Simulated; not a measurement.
RaPd, relaxed from a CuAu-type start to space group Pm-3m (read at 0.02 Å)

The computed numbers are results of PBEsol, scalar-relativistic (no spin polarisation) in a plane-wave PAW code at 600 eV, 8×8×8 k-mesh, Gaussian smearing of 0.05 eV; PAW files: the program's generated set soft_2.

```yaml
crystal:
  lattice:
    - [4.01506, 0.00000, 0.00000]
    - [0.00000, 4.01506, 0.00000]
    - [0.00000, 0.00000, 4.01415]
  atoms:
    - { symbol: Ra, position: [0.00000, 0.00000, 0.00000] }
    - { symbol: Pd, position: [0.50000, 0.50000, 0.50000] }
```

The start was a prototype's sites filled with these elements, not a measured cell.

At this volume the pressure is -3.2 GPa, so the search was stopped short, and this level's equilibrium lies at a smaller volume.

The cell has space group Pm-3m (read at 0.01 Å). In it the stress is -3.18, -3.18, -3.17, 0.00, 0.00, 0.00 GPa and the largest force component 0.000 eV/Å. Each change below starts from this cell, without further relaxation. Stress is in GPa, positive in compression, in the order xx, yy, zz, yz, xz, xy; energies are counted from the cell above and are free energies with the smearing's entropy, which match forces and stress in a metal.

What happens when atom 1 (Ra) is moved by 0.12 Å along z?

The energy changes by 5.6 meV per cell, and the force on it along the shift is -0.096 eV/Å (−F/u = 0.80 eV/Å²). Stress: -3.10, -3.10, -3.08, 0.00, 0.00, 0.00.
```tsv
atom	Fx (eV/Å)	Fy	Fz
Ra1	0.000	0.000	-0.096
Pd2	0.000	0.000	0.096
```
In a harmonic crystal the energy would rise by −½F·u = ½ × 0.80 × 0.12² eV = 5.8 meV, which matches.

What stress follows from an engineering strain of 3 % in zz, atoms carried along?

-3.48, -3.48, -4.58, 0.00, 0.00, 0.00 GPa; the energy changes by 47.2 meV per cell.
The change of the stress over the strain gives a clamped-atom stiffness of about 47 GPa for this component, a secant value that lies under the elastic constant in tension and over it in compression, by several per cent for each per cent of strain.
In a harmonic crystal the energy would rise by V(½Cε² − σ₀ε), with σ₀ the stress of the unstrained cell, = 47.0 meV, which matches.

No spin–orbit coupling, a notable omission for heavy elements.

Timing: 3 timed runs behind this (PBEsol single point; inputs of 2 atoms) needed 11 to 29 s of wall time each, on 4 threads (processor not recorded). Launch command: `dft run input.yaml --threads 4 --pin off --max-ram 4096MiB --backend cpu --events-out ev --progress --plain --runs-dir out`. The program was a development build.
